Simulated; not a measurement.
GaO2:
```
CELL_PARAMETERS angstrom
      0.00000     3.75245     4.69156
      3.54051     0.00000     4.69156
      3.54051     3.75245     0.00000
ATOMIC_POSITIONS crystal
  Ga 0.04083 0.45917 0.04083
  Ga 0.45917 0.04083 0.45917
  Ga 0.20917 0.79083 0.20917
  Ga 0.79083 0.20917 0.79083
  O  0.38466 0.38466 0.11534
  O  0.11534 0.11534 0.38466
  O  0.86534 0.86534 0.13466
  O  0.13466 0.13466 0.86534
  O  0.12500 0.62500 0.62500
  O  0.62500 0.12500 0.62500
  O  0.62500 0.62500 0.62500
  O  0.62500 0.62500 0.12500
```
The run is spin-polarised; directions of the spins, atom by atom: 0 0 0 0 0 0 0 0 ↑ ↑ ↑ ↑.

This is the PBE-relaxed structure.

### Question
All from plane-wave PAW PBE, unless another level is named. Estimate the electronic character.

### Answer
metallic (no gap).

### Question
What about the formation energy from the elements (no fitted shifts)?

### Answer
-1.00 eV/atom.

### Question
Give the density of states at the Fermi level.

### Answer
0.32 states/eV per atom (mean over ±0.08 eV).

Space group Fddd. The first step of the workflow began from a Materials Project structure, measured or hypothetical; the Crystallography Open Database copy checked does not list it. Whether it is the stable phase at ambient conditions was not checked. The PBE relaxation kept the symmetry of its start; its stability against distortions is not shown here. The final state is ferromagnetic, chosen from 2 collinear starts compared on coarse meshes (ties went to the first, and starts can fall back to one state), not a proven ground state. No Hubbard U is applied. The references are the lowest solids computed at this level, not always the standard phases (solids in place of the gases). Scalar-relativistic: spin–orbit coupling is off unless named, which matters more the heavier the elements.

Potentials: the later of the program's two PAW sets.
